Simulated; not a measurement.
Input and command of a plane-wave DFT calculation:

```yaml
crystal:
  lattice:
    - [5.8934958071, 0.0, 0.0]
    - [0.0, 5.8934958071, 0.0]
    - [0.0, 0.0, 5.8934958071]
  atoms:
    - { symbol: Ca, position: [0.25, 0.25, 0.25] }
    - { symbol: Ca, position: [0.25, 0.75, 0.75] }
    - { symbol: Ca, position: [0.75, 0.75, 0.25] }
    - { symbol: Ca, position: [0.75, 0.25, 0.75] }
    - { symbol: Sn, position: [0.0, 0.0, 0.0] }
    - { symbol: Sn, position: [0.5, 0.5, 0.5] }
basis:
  ecutwfc: 420
kpoints:
  mp_grid: { grid: [4, 4, 4] }
hamiltonian:
  xc: pbe
scf:
  occupations: { method: gaussian, width: 0.1 }
  lower_state_search: "off"
output:
  forces: true
  stress: true
  eigenvalues: true
```

```bash
dft run input.yaml --threads 1 --pin off --max-ram 2560MiB --backend cpu --events-out ev --progress --plain --runs-dir out
```

Processor: Arm Neoverse V1, 1 thread, on a host shared with other jobs.

Task: Estimate time, memory and problem size.

Result: About 5.5 s on 1 thread of Arm Neoverse V1, with other jobs on the host, peak memory 0.41 GiB. It solves 41 bands at 10 k points (the mesh reduced by the symmetry that the task leaves, which can be less than the crystal's) with about 3911 plane waves, in 7 SCF iterations.
